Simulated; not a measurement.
Problem. Each is relaxed and computed with an electronic-structure code at the PBE level (PAW). Which is the only one with a gap?
(A) SnGe3, P-4m2 (Ge on 2g, Ge on 1a, Sn on 1c)
(B) SnGe, CsCl type
(C) SnSe2, CdI2 type
(D) SiSnGeC, R3m (C on 3a, Si on 3a, Ge on 3a, Sn on 3a)

Solution. C, SnSe2, CdI2 type. SnSe2: gap 0.69 eV (indirect); SnGe: metal; SnGe3: metal; SiSnGeC: metal. Constructed cells (a structure type filled with these elements, in neither database checked): SnGe, CsCl type. Typed or built starts, not in the databases checked: SnGe3, P-4m2 (Ge on 2g, Ge on 1a, Sn on 1c); SiSnGeC, R3m (C on 3a, Si on 3a, Ge on 3a, Sn on 3a). Relaxed far from the usual cell of the phase: SnSe2, CdI2 type. Weakly bound layers, chains or molecules computed without a dispersion correction, so cells and soft constants are ill determined: SnSe2, CdI2 type. All cells were relaxed under the symmetry of their starts (and spin orders); stability against distortions was not tested throughout. Spin–orbit coupling is left out wherever it is not named.

Potentials: the earlier of the program's two PAW sets.
